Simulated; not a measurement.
BaFePd$_{3}$ in the program, settings compared

input.yaml:

```yaml
crystal:
  lattice:
    - [6.184814, 0.0, 0.0]
    - [-3.092407, 5.35621, 0.0]
    - [0.0, 0.0, 4.868981]
  atoms:
    - { symbol: Ba, position: [0.33333, 0.66667, 0.24064] }
    - { symbol: Ba, position: [0.66667, 0.33333, 0.74064] }
    - { symbol: Fe, position: [0.0, 0.0, 0.99046] }
    - { symbol: Fe, position: [0.0, 0.0, 0.49046] }
    - { symbol: Pd, position: [0.16846, 0.33692, 0.73768] }
    - { symbol: Pd, position: [0.66308, 0.83154, 0.74047] }
    - { symbol: Pd, position: [0.16846, 0.83154, 0.74047] }
    - { symbol: Pd, position: [0.83154, 0.66308, 0.24047] }
    - { symbol: Pd, position: [0.33692, 0.16846, 0.24047] }
    - { symbol: Pd, position: [0.83154, 0.16846, 0.24047] }
  symmetry: { tolerance: 0.0003 }
kpoints:
  mp_grid: { grid: [4, 4, 4], shift: [0, 0, 0] }
magnetization:
  spin_polarized: false
scf:
  occupations: { method: gaussian, width: 0.0496 }
hamiltonian:
  pseudopotentials: { kind: paw }
  xc: pbe
basis:
  ecutwfc: 420
output:
  forces: true
  stress: true
  eigenvalues: true
```

The command:

```bash
dft run input.yaml --threads 1 --pin off --max-ram 2560MiB --backend cpu --events-out ev --progress --plain --runs-dir out
```

Origin of the cell: a known structure type with other elements, at an estimated volume, so it need not be a known compound.

Output of this run (shortened):

```
SCF iter   1: F=—  HF=-62689.311863 eV  Δρ=2.17e-2  dr2=8.07e-1  defer=26
SCF iter   2: F=—  HF=-62689.261364 eV  Δρ=8.41e-3  dr2=1.72e-1  defer=104
SCF iter   3: F=—  HF=-62689.250674 eV  Δρ=2.30e-3  dr2=9.48e-3  defer=147
SCF iter   4: F=—  HF=-62689.250107 eV  Δρ=5.03e-4  dr2=3.05e-4  defer=79
SCF iter   5: F=—  HF=-62689.250124 eV  Δρ=2.41e-4  dr2=8.39e-5  defer=79
SCF iter   6: F=—  HF=-62689.250284 eV  Δρ=5.99e-5  dr2=5.25e-6  defer=79
SCF iter   7: F=—  HF=-62689.250284 eV  Δρ=4.24e-5  dr2=2.41e-6  defer=79
SCF iter   8: F=—  HF=-62689.250284 eV  Δρ=2.81e-5  dr2=9.81e-7  defer=79
SCF iter   9: F=-62689.250284 eV  HF=-62689.250284 eV  Δρ=4.99e-6  dr2=4.25e-8
SCF 1 converged in 9 iterations: F = -62689.250284 eV  dr2 = 4.25e-8
SCF converged after 9 iterations
Free energy (F): -62689.250284 eV
Harris-Foulkes:  -62689.250284 eV  (|F-HF|=2.80e-8)
Internal energy: -62689.240648 eV  (E = F + TS)
E sigma→0 (E₀):  -62689.245466 eV
Entropy (-TS):   -0.009636 eV (-0.964 meV/atom)
Fermi energy:    19.087359 eV
--- Per-component energies (eV) ---
  E_band       = -1308.757417
  E_kinetic    = 4203.897967
  E_local      = -21730.021693  (includes V_loc(G=0)·N_el)
  E_nonlocal   = 1862.033150
  E_hartree    = 9450.993967
  E_xc         = -1607.249952
  E_vxc        = -1876.272553  (∫ρ·V_xc dr)
  E_paw        = -35699.376289  (= ΣΔE_a)
  E_vpaw       = -2670.376529  (= ΣTr[D̂ρ^β])
  E_aug_tail   = 0.003080  (compensation charges beyond the density's cutoff)
  E_ewald      = -19169.520878
  E_smearing   = -0.009636  (= −TS)
  Σ components = -62689.250284   (vs F -62689.250284, Δ=0.00e0)
--- Forces (eV/Å), atoms counted from 1 ---
  atom   1  Ba     0.000000     0.000406    -0.040358
  atom   2  Ba    -0.000000     0.000133    -0.000143
  atom   3  Fe    -0.000000     0.105695    -0.054438
[… 2 lines left out …]
  atom   6  Pd    -4.930610    -2.846767     0.002746
  atom   7  Pd     4.930610    -2.846767     0.002746
  atom   8  Pd    -0.000000    -5.693507    -0.004811
  atom   9  Pd     4.930956     2.846621    -0.011331
  atom  10  Pd    -4.930956     2.846621    -0.011331
  max |Σ_I F_I| component: 1.08e-6 eV/Å
--- Stress (GPa, compression-positive) ---
       43.254702      -0.000000       0.000000
       -0.000000      43.260556       0.158045
        0.000000       0.158045      49.179460
  P = ⅓ Tr σ = 45.2316 GPa (452.316 kbar)
```

The same input was run again with these changes:

1. `hamiltonian.xc` pbe → rpbe; `scf.occupations.method` gaussian → cold; `scf.occupations.width` 0.0496 → 0.001
2. `hamiltonian.xc` pbe → rpbe; `scf.occupations.method` gaussian → cold; `scf.occupations.width` 0.0496 → 0.1
3. `scf.occupations` misspelt as Occupations; `scf.max_iter` default → 50

```json
{"run": "base", "end": "converged", "SCF iterations": "9", "P (GPa)": "45.23", "max force component (eV/Å)": "5.696", "moment (μB)": "–", "ΔE(σ→0) (meV/atom)": "0"}
{"run": "1", "end": "converged", "SCF iterations": "10", "P (GPa)": "49.15", "max force component (eV/Å)": "5.866", "moment (μB)": "–", "ΔE(σ→0) (meV/atom)": "–"}
{"run": "2", "end": "converged", "SCF iterations": "10", "P (GPa)": "49.15", "max force component (eV/Å)": "5.845", "moment (μB)": "–", "ΔE(σ→0) (meV/atom)": "–"}
{"run": "3", "end": "input refused", "SCF iterations": "0", "P (GPa)": "–", "max force component (eV/Å)": "–", "moment (μB)": "–", "ΔE(σ→0) (meV/atom)": "–"}
```

Energies are compared only where functional, datasets, charge and starting cell are the same.

Caveats of the base run: no spin polarisation, so a magnetic state may lie lower; the given cell is far from equilibrium, with atoms too close or a volume far off; the k mesh is coarse if the cell is a metal.

Run 1: forces of this functional can be a tenth off on datasets made under PBE.
Run 2: forces of this functional can be a tenth off on datasets made under PBE.

The base run took 17 s on 1 thread of Intel(R) Xeon(R) 6975P-C (Granite Rapids), on a shared host, peak memory 0.62 GiB, from the program's own first density.
